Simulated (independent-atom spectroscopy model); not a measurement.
Microprobe k-ratios of Bi₂Te₂Pb₅S₆

Material: Bi₂Te₂Pb₅S₆, density 7.417 g/cm³ (from a cell in the Crystallography Open Database). k-ratios are calculated against notional pure-element standards by Monte Carlo with 8000 tracks; absorption is included, secondary fluorescence is not, and H to Be give no line.

Input settings:

```yaml
task: "epma"
elements: ["Bi", "Te", "Pb", "S"]
counts: [2, 2, 5, 6]
density: 7.417   # g/cm^3
beam_energy: 20.0   # keV
take_off_angle: 52.5   # deg
```

Beam 20 keV at normal incidence, take-off angle 52.5°.

| line | mass share (%) | k-ratio | k / mass fraction | escaping fraction | mean depth (nm) |
| --- | --- | --- | --- | --- | --- |
| Bi Mα | 22.0 | 0.214 | 0.97 | 0.75 | 390 |
| Te Lα | 13.4 | 0.106 | 0.79 | 0.69 | 360 |
| Pb Mα | 54.5 | 0.522 | 0.96 | 0.74 | 390 |
| S Kα | 10.1 | 0.106 | 1.05 | 0.73 | 390 |

Run: 0.81 s of CPU time on 1 thread of Intel(R) Xeon(R) Processor @ 2.60GHz (shared host), peak memory 0.87 GiB. The time includes the standards where they had not yet been cached.
